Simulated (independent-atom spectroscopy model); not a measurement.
**X-ray fluorescence of Lu₃Si₄Cu₄**

Material: Lu₃Si₄Cu₄, density 8.361 g/cm³ (from a DFT-relaxed cell). Calculated with the Sherman equation for a thick sample under monochromatic light: primary fluorescence only, ideal detector. Only a fixed set of main lines is modelled (Kα, Kβ; from Sc Lℓ, Lη, Lα, Lβ1-4,6,15, Lγ1-3; from Gd Mα and Mβ, which are rough), and Siegbahn partners within 80 eV are merged at their weighted mean. Lines under 1 keV or 0.3 % are left out.

Input settings:

```yaml
task: "xrf"
elements: ["Lu", "Si", "Cu"]
counts: [3, 4, 4]
density: 8.361   # g/cm^3
photon_energy: 15.0   # keV
incidence_angle: 45   # deg
take_off_angle: 45   # deg
```

Conditions: 15 keV photons, incidence 45°, take-off 45° from the surface.

```tsv
energy (keV)	assignment	relative intensity	depth (μm)
1.582	Lu Mα1,2	1.4	0.42
6.753	Lu Lℓ	2.7	3.1
7.650	Lu Lα1,2	72.8	3.8
7.857	Lu Lη	1.3	4.0
8.041	Cu Kα1,2	100.0	4.1
8.607	Lu Lβ4	8.4	4.5
8.709	Lu Lβ1	54.0	4.5
8.738	Lu Lβ6	0.93	4.6
8.847	Lu Lβ3	11.3	4.6
8.905	Cu Kβ1,3	15.3	4.7
9.048	Lu Lβ2,15	11.3	3.5
10.144	Lu Lγ1	6.3	3.0
10.490	Lu Lγ2,3	2.9	2.7
```

The depth is the 1/e sampling depth of each line in this geometry.

No peak is listed for Si: its lines are not excited, lie outside the range or fall under the cut.
